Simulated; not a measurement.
hypothetical TaN (space group Pm-3m)

```
CELL_PARAMETERS angstrom
      4.21319     0.00000     0.00000
      0.00000     4.21319     0.00000
      0.00000     0.00000     4.21319
ATOMIC_POSITIONS crystal
  Ta 0.00000 0.50000 0.50000
  Ta 0.50000 0.00000 0.50000
  Ta 0.50000 0.50000 0.00000
  N  0.50000 0.00000 0.00000
  N  0.00000 0.50000 0.00000
  N  0.00000 0.00000 0.50000
```

The slice is a {100} plane (indices of the conventional cell) through the point (0.500, 0.000, 0.000) (fractional), spanned by u = [100] and v = [010] in vectors of this cell: u (4.21 Å) and v (4.21 Å, at 90° to u). It covers one period; positions are fractions (u, v).

Computed with PBEsol (plane waves to 420 eV, PAW, scalar-relativistic). k mesh 11×11×11. These are valence fields of a PAW run, semicore shells included where kept as valence: close to a nucleus they are smooth pseudo fields. Spin-orbit coupling is left out, though Ta is heavy. TaN is run without spin polarisation. TaN was placed on the given prototype; in this space group it isn't among the measured cells at hand, so it is a hypothetical phase, unless it forms under other conditions; the measured ambient cells at hand have space group No. 189. TaN was relaxed with its symmetry unable to fall.

Three fields on this plane, each scaled to ten steps between its own extremes (0 low, 9 high; the total valence density on a logarithmic scale, the potential cut 8 eV below its top; x marks points blanked near nuclei; v = 0 in the bottom row):

Map A
```
|xxxxxx76432100000123467xxxxx|
|xxxxxx75432100000123457xxxxx|
|xxxxxx65432111111123456xxxxx|
|xxxxx7654322222222234567xxxx|
|xxxx776543333333333345677xxx|
|9988765544444444444445567889|
|8887765555555666555555567788|
|9998766556667777766655667899|
|xxxx8766677xxxxxxx7766678xxx|
|xxxxx87777xxxxxxxxx77778xxxx|
|xxxxxx878xxxxxxxxxxx878xxxxx|
|xxxxxx988xxxxxxxxxxx889xxxxx|
|xxxxxx989xxxxxxxxxxx989xxxxx|
|xxxxxx989xxxxxxxxxxx989xxxxx|
|xxxxxx989xxxxxxxxxxx989xxxxx|
|xxxxxx988xxxxxxxxxxx889xxxxx|
|xxxxxx878xxxxxxxxxxx878xxxxx|
|xxxxx87777xxxxxxxxx77778xxxx|
|xxxx8766677xxxxxxx7766678xxx|
|9998766556667777766655667899|
|8887765555555666555555567788|
|9988765544444444444445567889|
|xxxx776543333333333345677xxx|
|xxxxx7654322222222234567xxxx|
|xxxxxx65432111111123456xxxxx|
|xxxxxx75432100000123457xxxxx|
|xxxxxx76432100000123467xxxxx|
|xxxxxx76432100000123467xxxxx|
```

Map B
```
|xxxxxx97410000000001479xxxxx|
|xxxxxx96310000000001369xxxxx|
|xxxxxx85200000000000258xxxxx|
|xxxxx9631000000000001369xxxx|
|xxxx864210001121100012468xxx|
|6665432111123444321111234566|
|2222211112356777653211112222|
|4332111124689999986421111233|
|xxxx3111369xxxxxxx9631113xxx|
|xxxxx31248xxxxxxxxx84213xxxx|
|xxxxxx225xxxxxxxxxxx522xxxxx|
|xxxxxx326xxxxxxxxxxx623xxxxx|
|xxxxxx326xxxxxxxxxxx623xxxxx|
|xxxxxx426xxxxxxxxxxx624xxxxx|
|xxxxxx326xxxxxxxxxxx623xxxxx|
|xxxxxx326xxxxxxxxxxx623xxxxx|
|xxxxxx225xxxxxxxxxxx522xxxxx|
|xxxxx31248xxxxxxxxx84213xxxx|
|xxxx3111369xxxxxxx9631113xxx|
|4332111124689999986421111233|
|2222211112356777653211112222|
|6665432111123444321111234566|
|xxxx864210001121100012468xxx|
|xxxxx9631000000000001369xxxx|
|xxxxxx85200000000000258xxxxx|
|xxxxxx96310000000001369xxxxx|
|xxxxxx97410000000001479xxxxx|
|xxxxxx97420000000002479xxxxx|
```

Map C
```
|xxxxxx57899999999999875xxxxx|
|xxxxxx67899999999999876xxxxx|
|xxxxxx67899999999999876xxxxx|
|xxxxx4678899999999988764xxxx|
|xxxx246778899999998877642xxx|
|0000134677888888888776431000|
|0000002467777777777764200000|
|0000000246666555666642000000|
|xxxx0000344xxxxxxx4430000xxx|
|xxxxx00012xxxxxxxxx21000xxxx|
|xxxxxx000xxxxxxxxxxx000xxxxx|
|xxxxxx000xxxxxxxxxxx000xxxxx|
|xxxxxx000xxxxxxxxxxx000xxxxx|
|xxxxxx000xxxxxxxxxxx000xxxxx|
|xxxxxx000xxxxxxxxxxx000xxxxx|
|xxxxxx000xxxxxxxxxxx000xxxxx|
|xxxxxx000xxxxxxxxxxx000xxxxx|
|xxxxx00012xxxxxxxxx21000xxxx|
|xxxx0000344xxxxxxx4430000xxx|
|0000000246666555666642000000|
|0000002467777777777764200000|
|0000134677888888888776431000|
|xxxx246778899999998877642xxx|
|xxxxx4678899999999988764xxxx|
|xxxxxx67899999999999876xxxxx|
|xxxxxx67899999999999876xxxxx|
|xxxxxx57899999999999875xxxxx|
|xxxxxx57899999999999875xxxxx|
```

Task: Assign the maps to these fields: electron localisation function (ELF); valence electron density; electrostatic potential energy of an electron, from the cell's mean.

Result: A is the valence electron density; B is the electron localisation function (ELF); C is the electrostatic potential energy of an electron, from the cell's mean.
